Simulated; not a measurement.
Two structure types, many compounds: WC type, P-6m2 against zinc blende

A comparison from first-principles data. The same compounds were relaxed in two structure types, A (WC type, P-6m2) and B (zinc blende). The sign of the energy difference maps which chemistry favours which net.

The yardstick is InSb. Energies compare within a row alone.

Data:

Methods, by column: energies: r²SCAN, total energy at 0 K with the change to a 700 eV cutoff added (comparable within one formula alone); volumes: r²SCAN, relaxed cell; gaps, gap of B: r²SCAN; electronegativity spread: pymatgen's element table; height above the lowest phase: r²SCAN, against the lowest phase of the formula computed here.

Model: ΔE = E(B) − E(A); volume change = V(B)/V(A) − 1; shift = ΔE − ΔE_ref.

| crystal | E of A (eV/atom) | E of B (eV/atom) | V of A (Å³/atom) | V of B (Å³/atom) | gap of A (eV) | gap of B (eV) | electronegativity spread (Pauling) | lower of the two above the lowest phase (meV/atom) | E(B) − E(A) (meV/atom) | volume change (%) | ΔE against the reference (meV/atom) |
|---|---|---|---|---|---|---|---|---|---|---|---|
| InP | −3185.385 | −3185.869 | 21.55 | 25.76 | 0.00 | 1.03 | 0.41 | 0 | −484.0 | 19.5 | −190 |
| ZnSe | −4402.163 | −4402.750 | 19.59 | 22.73 | 0.00 | 1.87 | 0.90 | 0 | −587.0 | 16.0 | −293 |
| CdTe | −7631.704 | −7632.071 | 29.20 | 35.25 | 0.00 | 1.16 | 0.41 | 0 | −367.0 | 20.7 | −73 |
| BBi | −6282.377 | −6283.042 | 19.12 | 20.68 | 0.00 | 0.39 | 0.02 | 0 | −665.0 | 8.2 | −371 |
| InSb, reference | −6055.427 | −6055.721 | 29.33 | 35.22 | 0.00 | 0.00 | 0.27 | 0 | −294.0 | 20.1 | 0 |

Model phases, started by placing the elements on a structure type or from a typed cell, with no claim that they are known: all five compounds in the WC type, and BBi in zinc blende too. Zinc blende is the known structure of InP, ZnSe, CdTe and InSb. Dynamically unstable, with imaginary phonons beyond 50i cm⁻¹ at the level named: BBi in the WC type (r²SCAN). No gap (0.00) means none at this level, which can close a small real gap. Spin–orbit coupling is left out unless named.

Worked example:

The steps for InP:

ΔE = 1000 × (−3185.869 − (−3185.385)) = −484.0 meV/atom; volume change: 100 × (25.76/21.55 − 1) = 19.5 %; ΔE against the reference: (−484.0) − (−294.0) = −190 meV/atom.

Arithmetic for InSb:

- ΔE = 1000 × (−6055.721 − (−6055.427)) = −294.0 meV/atom
- volume change: 100 × (35.22/29.33 − 1) = 20.1 %

Result:

By ΔE (most in favour of B first): BBi (−665.0 ± 6.9), ZnSe (−587.0 ± 6.9), InP (−484.0 ± 6.9), CdTe (−367.0 ± 6.9), InSb (−294.0 ± 6.9). The ± follows from allowances picked for this note (energies 0.004 eV/atom, energies 0.004 eV/atom, 4 meV/atom on the figure itself), carried to first order and added in quadrature; ≈ joins neighbours closer than their two ± added in quadrature.

A is lower for no row; B is lower for InP, ZnSe, CdTe, BBi, InSb.

Caveats:

Phases never computed could lie lower. Vibrational terms are left out. Caveats that name a compound hold for one or both of its types. Rows are a sample of the formulas computed in both types, kept where one of the types is near the lowest computed phase for half the rows or more. Limits of the draw: compounds alone, the lowest cell of each type. As a rule kept out of such tables: 4f compounds, open-shell compounds run without a Hubbard term, cells close to a higher symmetry, and runs set to a pressure or over 12 % in volume from the crystal's fullest run.
